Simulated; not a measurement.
FeS in space group P4/nmm (No. 129; Fe on 2a, S on 2c), plane-wave PAW PBE, all energies at zero smearing, with the estimated change up to a 700 eV cutoff added, with one set of potentials and settings (totals compare only within such a set). Cell of 4 atoms (2 Fe, 2 S): -10767.175 eV.

```tsv
element	reference phase	E (eV/atom)
Fe	Im-3m, 1 atoms in the cell, spin-polarised	-4480.4888
S	Fddd, 32 atoms in the cell	-902.0599
```

Formation energy per atom, worked out: (-10767.175 − 2×(-4480.4888) − 2×(-902.0599))/4 = -0.519 eV/atom (-50 kJ per mol of atoms), at 0 K, without zero-point energy or fitted corrections.

The workflow started from a Materials Project entry (that database holds measured and hypothetical structures alike); the Crystallography Open Database files this formula in space group No. 129, but the cells were not matched. Whether it is the stable phase at ambient conditions was not checked. Symmetry was held in the PBE relaxation; its stability against distortions is not shown here. The run is not spin-polarised. A crystal of weakly bound layers computed without a dispersion correction: the cell and the soft elastic constants depend strongly on that. The references are the lowest solids computed at this level, not always the standard phases.

Potentials: the later of the program's two PAW sets.
